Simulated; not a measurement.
Geometry optimisation: input, command and trajectory.

```yaml
crystal:
  lattice:
    - [3.3386758754, 0.0, 0.0]
    - [0.0, 3.3386758754, 0.0]
    - [0.0, 0.0, 8.0305785729]
  atoms:
    - { symbol: Ta, position: [0.5, 0.0, 0.2537204312] }
    - { symbol: Ta, position: [0.0, 0.5, 0.7462795688] }
    - { symbol: Si, position: [0.0, 0.0, 0.0] }
    - { symbol: Si, position: [0.5, 0.5, 0.0] }
    - { symbol: As, position: [0.5, 0.0, 0.6092081034] }
    - { symbol: As, position: [0.0, 0.5, 0.3907918966] }
basis:
  ecutwfc: 420
kpoints:
  mp_grid: { grid: [10, 10, 6] }
hamiltonian:
  xc: pbesol
scf:
  occupations: { method: gaussian, width: 0.1 }
output:
  forces: true
  stress: true
  eigenvalues: true
relax:
  adjacent_minimum: "off"
  f_tol: 0.008
  max_steps: 40
  cell: { stress_tol: 0.015, fix: [a, b, gamma] }
```

```bash
dft run input.yaml --threads 1 --pin off --max-ram 2560MiB --backend cpu --events-out ev --progress --plain --runs-dir out
```

All numbers below come from DFT PBEsol, scalar-relativistic, plane waves, PAW.

Of 5 frames 4 are shown, positions in Å and forces in eV/Å; the SCF threshold varies from step to step. Steps run on the plane waves of an earlier cell, with a Pulay correction in the pressure. The basis is chosen afresh for the last frame, the zero of the energies, and at times for earlier ones too; energy and pressure can step there, also at an unchanged geometry. Where two frames share a geometry here, they differ by under 2 meV/atom and 0.3 GPa.

```xyz
6
Lattice="3.3387 0.0000 0.0000 0.0000 3.3387 0.0000 0.0000 0.0000 8.0306" Properties=species:S:1:pos:R:3:forces:R:3 pbc="T T T" step=1 free_energy_over_end_meV_per_atom=1.10 pressure_GPa=11.73
Ta    1.6693    0.0000    2.0375    0.0000    0.0000   -0.3346
Ta    0.0000    1.6693    5.9931    0.0000    0.0000    0.3346
Si    0.0000    0.0000    0.0000    0.0000    0.0000    0.0000
Si    1.6693    1.6693    0.0000    0.0000    0.0000    0.0000
As    1.6693    0.0000    4.8923    0.0000    0.0000   -0.2214
As    0.0000    1.6693    3.1383    0.0000    0.0000    0.2214
6
Lattice="3.3387 0.0000 0.0000 0.0000 3.3387 0.0000 0.0000 0.0000 8.0464" Properties=species:S:1:pos:R:3:forces:R:3 pbc="T T T" step=2 free_energy_over_end_meV_per_atom=1.00 pressure_GPa=11.10
Ta    1.6693    0.0000    2.0188    0.0000    0.0000    0.3162
Ta    0.0000    1.6693    6.0276    0.0000    0.0000   -0.3162
Si    0.0000    0.0000    0.0000    0.0000    0.0000    0.0000
Si    1.6693    1.6693    0.0000    0.0000    0.0000    0.0000
As    1.6693    0.0000    4.8778    0.0000    0.0000    0.1998
As    0.0000    1.6693    3.1686    0.0000    0.0000   -0.1998
6
Lattice="3.3387 0.0000 0.0000 0.0000 3.3387 0.0000 0.0000 0.0000 8.0322" Properties=species:S:1:pos:R:3:forces:R:3 pbc="T T T" step=3 free_energy_over_end_meV_per_atom=0.00 pressure_GPa=11.54
Ta    1.6693    0.0000    2.0268    0.0000    0.0000   -0.0019
Ta    0.0000    1.6693    6.0054    0.0000    0.0000    0.0019
Si    0.0000    0.0000    0.0000    0.0000    0.0000    0.0000
Si    1.6693    1.6693    0.0000    0.0000    0.0000    0.0000
As    1.6693    0.0000    4.8802    0.0000    0.0000    0.0018
As    0.0000    1.6693    3.1520    0.0000    0.0000   -0.0018
6
Lattice="3.3387 0.0000 0.0000 0.0000 3.3387 0.0000 0.0000 0.0000 8.0328" Properties=species:S:1:pos:R:3:forces:R:3 pbc="T T T" step=5 free_energy_over_end_meV_per_atom=0.00 pressure_GPa=11.53
Ta    1.6693    0.0000    2.0268    0.0000    0.0000    0.0002
Ta    0.0000    1.6693    6.0060    0.0000    0.0000   -0.0002
Si    0.0000    0.0000    0.0000    0.0000    0.0000    0.0000
Si    1.6693    1.6693    0.0000    0.0000    0.0000    0.0000
As    1.6693    0.0000    4.8808    0.0000    0.0000   -0.0001
As    0.0000    1.6693    3.1520    0.0000    0.0000    0.0001
```

It took 98 s on 1 thread of Arm Neoverse V1 (shared host), peak memory 0.52 GiB.

Spin–orbit coupling is left out, which can shift energies with elements as heavy as these.